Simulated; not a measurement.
## Relaxing YSi$_{2}$Ni

These are results of DFT PBE, scalar-relativistic, plane waves, PAW, not measurements. (420 eV cutoff, 10×10×10 k-mesh, Gaussian smearing of 0.10 eV, no spin polarisation)

What was changed in YNiC2: C → Si on all its sites, cell and atoms relaxed.

Command:

```bash
dft run input.yaml --threads 1 --pin off --max-ram 2560MiB --backend cpu --events-out ev --progress --plain --runs-dir out
```

Input:

```yaml
crystal:
  lattice:
    - [4.0480033013, 0.0, 0.0]
    - [0.0, 2.9796280622, 3.191372669]
    - [0.0, -2.9796280622, 3.191372669]
  atoms:
    - { symbol: "Y", position: [0.0, -0.000947555, -0.000947555] }
    - { symbol: Ni, position: [0.5, 0.6177194198, 0.6177194198] }
    - { symbol: Si, position: [0.5, 0.492702972, 0.1135251632] }
    - { symbol: Si, position: [0.5, 0.1135251632, 0.492702972] }
basis:
  ecutwfc: 420
kpoints:
  mp_grid: { grid: [10, 10, 10] }
hamiltonian:
  xc: pbe
scf:
  occupations: { method: gaussian, width: 0.1 }
output:
  forces: true
  stress: true
  eigenvalues: true
relax:
  adjacent_minimum: "off"
  f_tol: 0.01
  max_steps: 60
  cell: { stress_tol: 0.1 }
```

F is the free energy. Steps run on the plane waves of an earlier cell, but the last one, and at times one on the way, on a freshly chosen basis, so a repeated geometry can differ a little in energy.

Steps:

| step | F − F(1) (eV) | largest force component (eV/Å) | V (Å³/atom) | P (GPa) |
| --- | --- | --- | --- | --- |
| 1 | 0.0000 | 0.022 | 19.246 | 0.04 |
| 2 | 0.0000 | 0.015 | 19.258 | 0.00 |
| 3 | -0.0001 | 0.002 | 19.254 | 0.00 |
| 4 | -0.0001 | 0.002 | 19.254 | 0.00 |

Relaxed structure:

```cif
data_structure
_symmetry_space_group_name_H-M 'P 1'
_symmetry_Int_Tables_number 1
_cell_length_a 4.0491
_cell_length_b 4.3662
_cell_length_c 4.3662
_cell_angle_alpha 86.152
_cell_angle_beta 90.000
_cell_angle_gamma 90.000
_cell_volume 77.02
loop_
_atom_site_label
_atom_site_type_symbol
_atom_site_fract_x
_atom_site_fract_y
_atom_site_fract_z
_atom_site_occupancy
Y1 Y 0.00000 0.99835 0.99835 1
Ni1 Ni 0.50000 0.61796 0.61796 1
Si1 Si 0.50000 0.49283 0.11385 1
Si2 Si 0.50000 0.11385 0.49283 1
```

Symmetry: Amm2, No. 38, orthorhombic system. Conventional cell: a = 4.049 Å, b = 5.964 Å, c = 6.379 Å, α = 90.00°, β = 90.00°, γ = 90.00°. Y (site symmetry mm2) is surrounded by 8 Si at 3.01 to 3.03 Å and 2 Ni at 3.16 Å. Around Ni (site symmetry mm2) lie 4 Si at 2.20 to 2.30 Å. Around Si (site symmetry m) lie 2 Ni at 2.20 to 2.30 Å and 1 Si at 2.26 Å.

The run converged. Time: 2.1 min on 1 thread of Arm Neoverse V2, with other jobs on the host, peak memory 0.56 GiB.